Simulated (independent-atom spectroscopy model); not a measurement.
X-ray reflectivity of MoS₂ / GaN

Calculated: specular X-ray reflectivity by Parratt recursion with Névot-Croce roughness and Henke factors; no beam divergence or background; θ is the grazing angle of incidence, not 2θ. Photon energy 6930.3 eV; layers from the top.

| layer | density (g/cm³) | thickness (nm) | roughness of its top (nm) |
| --- | --- | --- | --- |
| MoS₂ | 4.45 | 11.1 | 0.76 |
| GaN | 6.15 | substrate | 0.12 |

(θ (°), log₁₀ R): (0.100, -0.02), (0.150, -0.03), (0.200, -0.04), (0.250, -0.06), (0.300, -0.09), (0.350, -0.17), (0.400, -1.58), (0.450, -1.56), (0.500, -1.47), (0.550, -1.60), (0.600, -1.84), (0.650, -2.18), (0.700, -2.63), (0.750, -3.10), (0.800, -3.14), (0.850, -2.96), (0.900, -2.88), (0.950, -2.91), (1.000, -3.03), (1.050, -3.26), (1.100, -3.60), (1.150, -4.12), (1.200, -4.57), (1.250, -4.25), (1.300, -3.98), (1.350, -3.87), (1.400, -3.88), (1.450, -3.99), (1.500, -4.22), (1.550, -4.60), (1.600, -5.33), (1.650, -6.67), (1.700, -5.21), (1.750, -4.82), (1.800, -4.68), (1.850, -4.67), (1.900, -4.76), (1.950, -4.96), (2.000, -5.28), (2.050, -5.75), (2.100, -6.02), (2.150, -5.71), (2.200, -5.45), (2.250, -5.33), (2.300, -5.31), (2.350, -5.37), (2.400, -5.51), (2.450, -5.69), (2.500, -5.88), (2.550, -5.97)

The reflectivity stays below one half from 0.4° on. Away from its ends the grid shows 5 minima deeper than 0.02 in log₁₀ R, and log₁₀ R is -6.0 at 2.55°.
